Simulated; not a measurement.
## SiO2 with Sn replacing Si: gradients before and after relaxing the atoms

Start: a supercell of SiO2 (quartz type, P3_221) built from a refined structure from the COD, with all atoms left at the host's positions.

Space group C2 (No. 5); a = 8.5154, b = 14.7491, c = 10.8168 Å.

```csv
site,Wyckoff,site symmetry,x,y,z
Sn,2b,2,0.5000,0.3434,0.5000
Si2,2a,2,0.5000,0.3434,0.0000
Si3,2b,2,0.5000,0.0101,0.5000
Si4,2a,2,0.5000,0.0101,0.0000
Si5,2b,2,0.5000,0.6768,0.5000
Si6,2a,2,0.5000,0.6768,0.0000
Si7,4c,1,0.7651,0.0783,0.6667
Si8,4c,1,0.7651,0.0783,0.1667
Si9,4c,1,0.2651,0.2450,0.6667
Si10,4c,1,0.2651,0.2450,0.1667
Si11,4c,1,0.2651,0.9116,0.6667
Si12,4c,1,0.2651,0.9116,0.1667
O19,4c,1,0.8662,0.9068,0.4405
O20,4c,1,0.8662,0.9068,0.9405
O21,4c,1,0.3662,0.0734,0.4405
O22,4c,1,0.3662,0.0734,0.9405
O23,4c,1,0.3662,0.7401,0.4405
O24,4c,1,0.3662,0.7401,0.9405
O25,4c,1,0.4270,0.2802,0.6072
O26,4c,1,0.4270,0.2802,0.1072
O27,4c,1,0.4270,0.9469,0.6072
O28,4c,1,0.4270,0.9469,0.1072
O29,4c,1,0.4270,0.6135,0.6072
O30,4c,1,0.4270,0.6135,0.1072
O31,4c,1,0.7068,0.8131,0.7739
O32,4c,1,0.7068,0.8131,0.2739
O33,4c,1,0.2068,0.9797,0.7739
O34,4c,1,0.2068,0.9797,0.2739
O35,4c,1,0.7068,0.1464,0.7739
O36,4c,1,0.7068,0.1464,0.2739
```

One atom of each set is listed; the run and its k-mesh use a cell of 54 atoms with edges of 8.52, 8.52, 10.82 Å.

Method: Kohn–Sham DFT, PBE, plane waves and PAW, scalar-relativistic, 420 eV cutoff, Γ-centred 3×3×2 k-points, Fermi–Dirac smearing 0.01 eV.

The largest force at the start is 20 eV/Å. Relaxing the ions at fixed cell moves them by 0.413 Å at most (atom 19, O) and 0.151 Å rms.

```tsv
site	moved (Å)	first shell before	first shell after	V_zz before (10²¹ V/m²)	η before
Sn	0.109	4 O at 1.61 Å	4 O at 1.92–1.93 Å	3.07	0.62
Si3	0.030	4 O at 1.61 Å	4 O at 1.63–1.64 Å	0.78	0.52
Si4	0.084	4 O at 1.61 Å	4 O at 1.62–1.63 Å	0.79	0.66
Si5	0.029	4 O at 1.61 Å	4 O at 1.63 Å	0.77	0.68
Si6	0.023	4 O at 1.61 Å	4 O at 1.62 Å	0.78	0.59
Si7	0.041	4 O at 1.61 Å	4 O at 1.62–1.63 Å	0.78	0.58
Si8	0.078	4 O at 1.61 Å	4 O at 1.62 Å	0.80	0.56
Si9	0.103	4 O at 1.61 Å	4 O at 1.62–1.63 Å	-0.89	0.53
Si10	0.038	4 O at 1.61 Å	4 O at 1.62–1.64 Å	0.78	0.62
Si11	0.191	4 O at 1.61 Å	4 O at 1.62–1.63 Å	0.87	0.28
Si12	0.037	4 O at 1.61 Å	4 O at 1.62–1.64 Å	0.78	0.70
O19	0.413	1 Sn at 1.61 Å, 1 Si at 1.61 Å, angle 144°	1 Si at 1.62 Å, 1 Sn at 1.92 Å, angle 129°	7.98	0.19
O22	0.147	2 Si at 1.61 Å, angle 144°	2 Si at 1.62 Å, angle 135°	9.14	0.20
O25	0.313	1 Si at 1.61 Å, 1 Sn at 1.61 Å, angle 144°	1 Si at 1.62 Å, 1 Sn at 1.93 Å, angle 130°	7.98	0.19
O33	0.275	2 Si at 1.61 Å, angle 144°	2 Si at 1.62–1.63 Å, angle 137°	9.10	0.21
```

Task: What are V_zz and η after the relaxation?

Result: 

```tsv
site	V_zz after	η after	change of V_zz
Sn	-1.35	0.32	–
Si3	-1.14	0.09	–
Si4	-0.65	0.20	–
Si5	0.58	0.36	-0.19
Si6	-0.52	0.23	–
Si7	0.77	0.11	-0.01
Si8	1.00	0.97	+0.20
Si9	-0.79	0.83	+0.10
Si10	-0.79	0.90	–
Si11	-1.13	0.22	–
Si12	-0.55	0.82	–
O19	9.79	0.57	+1.81
O22	8.72	0.31	-0.42
O25	9.63	0.62	+1.65
O33	8.80	0.35	-0.30
```

The largest change of V_zz along a kept axis is on O19, from 7.98 to 9.79. The whole tensor moves most on O25, by 4.24 along its most changed direction. In per cent, |V_zz| changes by -24 to +26 on Si, -5 to +23 on O (all sites that start above 0.5, bar those whose gradient vanishes or changes sign or whose main axis turns by over 40°). Where |V_zz| stays above 0.1 and the axes keep their order, η moves most on Si7, from 0.58 to 0.11. On Si9 V_xx and V_yy change places (or their axes turn by over 50°), so the two values of η hide a larger change. On Sn, Si11, Si4, Si10, Si3, Si6, Si12 the largest principal value lies along another axis in the second run, so the two V_zz can't be compared directly. The table leaves out 15 of the 30 sites, with |V_zz| up to 9.72; their tensors move by 1.56 at most along any direction. The statements above cover all sites. The host's own positions weren't relaxed first, so part of the change far from the defect can be the host's relaxation.

The defect repeats with the cell of 54 atoms, so it feels its images: sites between two images don't show the values beside a lone defect, and zeros or small values of η there can come from the images' arrangement. O and Si carry a gradient in the pure host already, so the values there aren't the defect's effect alone. Without spin–orbit coupling (the program notes it for Sn) the gradients can shift by some per cent, and by up to a factor of two, as the program warns.
Before: The cell keeps the host's lattice, where the PBE pressure is 17 GPa. The neighbours have not yet relaxed around the defect (largest force 20 eV/Å), so the values at and beside it are those of a strained start, not of the defect in a real crystal.
After: The relaxation keeps the site symmetry 2 of the start, so the impurity can move only along its axis; a start off the site could end lower.

Of two timed runs behind this (inputs of 54 atoms), the shorter needed 4.4 min of wall time and the longer 20 min, on one thread of Arm Neoverse V1. Launch command: `dft run input.yaml --threads 1 --pin off --max-ram 3072MiB --backend cpu --events-out ev --progress --plain --runs-dir out`. The machines were shared, and the program was a development build.
